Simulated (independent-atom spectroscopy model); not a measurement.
Model calculation of the refractive index n = 1 − δ + i β from Henke atomic scattering factors, independent atoms; the tables cover 30 eV to 30 keV.

The intended calculation: Tb₄Ni₃Ge₈, density 8.207 g/cm³, photon energy 1740 eV.

Question: This was typed. What does the program do?

```yaml
formula: Tb4Ni3Ge8
density: 0.8207   # g/cm3
photon_energy: 1740   # eV
```

Answer: It runs and returns δ = 4.101e-05, β = 1.856e-05. The density was typed ten times too small, and δ and β scale with it. The sound input gives δ = 4.101e-04 and β = 1.856e-04.
